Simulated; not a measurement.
Relaxed-ion elastic tensor of ZrO₂ in space group Pca2_1 (No. 29; Zr on 4a, O on 4a, O on 4a) in GPa (Voigt order), the unnamed program at the PBEsol level (PAW); density 6.08 g/cm³, 11.22 Å³ per atom.

```
 369   147   113   0.0   0.0   0.0
 147   376   126   0.0   0.0   0.0
 113   126   364   0.0   0.0   0.0
 0.0   0.0   0.0  82.3   0.0   0.0
 0.0   0.0   0.0   0.0  85.5   0.0
 0.0   0.0   0.0   0.0   0.0   122
```

Problem. Is the crystal mechanically stable?

Solution. Yes: the smallest eigenvalue of C is 82.3 GPa.

Problem. Work out the Voigt, Reuss and Hill averages.

Solution. K_V = 209, K_R = 209, K_H = 209; G_V = 106, G_R = 103, G_H = 104 GPa.

Problem. Give Young's modulus, Poisson's ratio, Pugh's ratio and the universal anisotropy index.

Solution. E = 9KG/(3K + G) = 268 GPa; ν = 0.29; K/G = 2.00 (ductile by the Pugh limit of 1.75); A_U = 5G_V/G_R + K_V/K_R − 6 = 0.18.

Problem. Estimate the sound speeds and the Debye temperature.

Solution. v_l = √((K + 4G/3)/ρ) = 7570 m/s, v_t = √(G/ρ) = 4140 m/s, mean 4620 m/s; Θ = (h/k)(3n/4πV)^(1/3) v_m = 614 K.

Problem. How much does each axis shrink under pressure?

Solution. Linear compressibilities β_i = Σ_j S_ij (j = 1 to 3): x 1.6, y 1.4, z 1.8 per TPa.

Symmetry was held in the PBEsol relaxation. No spin polarisation was allowed.

Potentials: the later of the program's two PAW sets.
